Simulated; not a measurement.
The relaxed structure here is a generated cell of Ti: the first start was made by placing the elements on the sites of a structure type, and the end was not matched to a known phase here, so it may be hypothetical. Known forms of Ti include space group No. 194.

The end point of a relaxation of Ti. Method: r2SCAN (plane waves to 500 eV, PAW, scalar-relativistic).

```xyz
1
Lattice="0.0000 2.0556 2.0556 2.0556 0.0000 2.0556 2.0556 2.0556 0.0000" Properties=species:S:1:pos:R:3 pbc="T T T"
Ti     0.0000     0.0000     0.0000
```

Task: Find the space group and the Wyckoff positions (tolerance 0.01 Å).

Result: Space group Fm-3m (No. 225); a = b = c = 4.1112 Å, α = β = γ = 90.00°

```
atom  site  symmetry       x       y       z
----  ----  --------  ------  ------  ------
Ti      4a      m-3m  0.0000  0.0000  0.0000
```

This is the fcc (Cu type).

Task: Give the shortest distances between elements (the closest pairs, up to four, under 3.6 Å).

Result: Ti–Ti 2.91 Å.

The volume per atom is 17.37 Å³. The band gap comes out as zero (metallic) and the density of states at the Fermi level is about 1.7 states/eV/atom (0.05 eV Fermi–Dirac broadening, 19×19×19 k-mesh).

The run was made without spin polarisation, so magnetic order was not tested.

The run could not lose the symmetry of its start: the end is stationary, and may be a saddle point rather than a minimum.
